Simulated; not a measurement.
Te:
```
Te
1.0
    3.14964     0.00000     0.00000
    0.00000     3.14964     0.00000
    0.00000     0.00000     3.14964
Te
1
Direct
  0.00000   0.00000   0.00000
```

Relaxed with PBEsol. Special points in fractions of this cell's reciprocal vectors: Γ (0.000, 0.000, 0.000); X (0.000, 0.500, 0.000); M (0.500, 0.500, 0.000); R (0.500, 0.500, 0.500).

Question: List the band energies nearest the Fermi level at these points for the unnamed program at the PBEsol with spin–orbit coupling level (PAW).

Answer: In eV from the Fermi level; about four levels below and three above (degenerate sets whole), none deeper than 8.9 eV; points with the same levels are listed once.

| k | below | above |
|---|---|---|
| Γ | – | 0.32 0.32 1.43 1.43 1.43 1.43 |
| X | -6.52 -6.52 | 2.10 2.10 2.98 2.98 |
| M | -5.09 -5.09 -4.58 -4.58 | 1.69 1.69 3.98 3.98 |
| R | -2.99 -2.99 -2.99 -2.99 | 4.13 4.13 4.13 4.13 |

Space group Pm-3m (simple cubic). The start of the workflow was typed in or built on a structure type; neither database checked (COD, Materials Project) lists it. It is not the phase usual at ambient conditions (space group No. 152). The cell was relaxed with PBEsol under the symmetry of its start; whether a distortion lowers the energy is not shown.

Potentials: the earlier of the program's two PAW sets. The files were generated under PBE; for other functionals the program regenerates the frozen cores, and for LDA and PBEsol the local potential too.
